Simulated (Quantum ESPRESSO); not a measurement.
Field gradients of KHF2 from the PAW reconstruction of the field gradient on a scalar-relativistic PBE ground state (a modified build of Quantum ESPRESSO, JTH datasets). The input of pw.x:

```
&CONTROL
  calculation = 'scf'
  prefix = 'x'
  pseudo_dir = './pseudo'
  outdir = './out'
  tprnfor = .true.
/
&SYSTEM
  ibrav = 0
  nat = 8
  ntyp = 3
  ecutwfc = 60
  ecutrho = 240
  occupations = 'fixed'
  nbnd = 28
/
&ELECTRONS
  conv_thr = 1e-11
/
ATOMIC_SPECIES
K 39.098 K.GGA_PBE-JTH.UPF
H 1.008 H.GGA_PBE-JTH.UPF
F 18.998 F.GGA_PBE-JTH.UPF
CELL_PARAMETERS angstrom
   -2.799455000000     2.799455000000     3.352835000000
    2.799455000000    -2.799455000000     3.352835000000
    2.799455000000     2.799455000000    -3.352835000000
ATOMIC_POSITIONS crystal
K      0.750000000000     0.750000000000     0.000000000000
K      0.250000000000     0.250000000000     0.000000000000
H      0.500000000000     0.000000000000     0.500000000000
H      0.000000000000     0.500000000000     0.500000000000
F      0.360991745786     0.860991745786     0.221983491572
F      0.639008254214     0.139008254214     0.778016508428
F      0.860991745786     0.639008254214     0.500000000000
F      0.139008254214     0.360991745786     0.500000000000
K_POINTS automatic
6 6 6 0 0 0
```
The cell was made here from a computed Materials Project entry: F5 and its equivalents moved by 0.04 Å along (0.71, 0.71, 0.00), space group kept. The parent is KHF2 in I4/mcm; whether this form has been observed was not checked. Stability against distortions was not tested.

Vzz is the sum of three terms, each taken along its main axis: the smooth valence density, the ions (nucleus and frozen core) with the augmentation charges of all other spheres, and the all-electron minus smooth density in the atom's own sphere. The split hangs on the datasets.  Cores are frozen. Against all-electron runs on small test molecules, this scheme's |Vzz| missed by −3 to +1 % on H, −6 to +4 % (−29 % in KF) on F.

```csv
site,smooth valence density,ions and other spheres,own sphere,Vzz (a.u.)
"H (atoms 3, 4)",-2.362,2.522,…,…
"F (atoms 5, 6, 7, 8)",-0.095,0.267,…,…
```

**Question.** Fill in the missing entries.

**Answer.** 
- H (atoms 3, 4), own sphere: -0.009
- H (atoms 3, 4), Vzz (a.u.): 0.151
- F (atoms 5, 6, 7, 8), own sphere: 0.753
- F (atoms 5, 6, 7, 8), Vzz (a.u.): 0.925
